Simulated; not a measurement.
The relaxed structure here is a generated cell of InBi: the first start was made by placing the elements on the sites of a structure type, and the end was not matched to a known phase here, so it may be hypothetical.

The end point of a relaxation of InBi. Space group I2₁3 (No. 199), AFLOW prototype AB_cI16_199_a_a (B_a). Method: r2SCAN (plane waves to 500 eV, PAW, scalar-relativistic).

Space group I2₁3 (No. 199); a = b = c = 7.9011 Å, α = β = γ = 90.00°

```
atom  site  symmetry       x       y       z
----  ----  --------  ------  ------  ------
In      8a       .3.  0.4423  0.4423  0.4423
Bi      8a       .3.  0.1944  0.1944  0.1944
```
(The calculation used a cell of 8 atoms; values per cell refer to that cell.)

```yaml
volume_per_atom: 30.83 Å³
density: 8.72 g/cm³
band_gap: zero (metallic)
Density of states at the Fermi level: about 0.46 states/eV/atom (0.05 eV Fermi–Dirac broadening, 9×9×9 k-mesh)
shortest_distances: In–In 3.17 Å; Bi–Bi 3.20 Å; Bi–In 3.39 Å
k-mesh: 9×9×9
```

Band energies at high-symmetry points (eV from the Fermi level; labels of this space group; no spin-orbit coupling), from −5 eV up to 2.1 eV:

| point | energies |
|---|---|
| Γ | -4.58 -4.58 -4.58 -4.28 -4.28 -3.82 -3.82 -3.82 -1.72 -0.11 -0.11 -0.11 1.33 1.33 |
| H | -2.65 -2.65 -2.65 -2.22 -1.31 -1.31 -1.31 0.38 0.38 0.38 0.70 |
| N | -4.78 -4.62 -3.70 -3.21 -2.72 -2.09 -1.61 -1.40 -0.69 -0.58 0.33 0.35 1.08 1.19 1.64 |
| P | -4.03 -4.03 -3.31 -3.31 -2.99 -2.99 -2.54 -2.54 -0.80 -0.80 0.92 0.92 1.22 1.22 |

No spin polarisation in the result.

The run could not lose the symmetry of its start, so the end can be a saddle point.
